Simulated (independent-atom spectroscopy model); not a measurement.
**SmCd₂: ion backscattering**

Material: SmCd₂, density 8.391 g/cm³ (from a cell in the Crystallography Open Database). Calculated for a thin film: kinematic factor at the mean atomic weight, Rutherford cross section in the laboratory frame with L'Ecuyer screening, area = atoms × cross section. Energy loss, isotope splitting and nuclear resonances are left out, resolution is ideal, and atoms about as light as the ion give no peak.

Conditions: 0.1 MeV ¹H ions, scattering angle 160°.

```
energy (keV)  assignment  relative intensity  kinematic factor  cross section (b/sr)
        96.6          Cd               100.0            0.9658                   290
        97.4          Sm                80.2            0.9743                   465
```
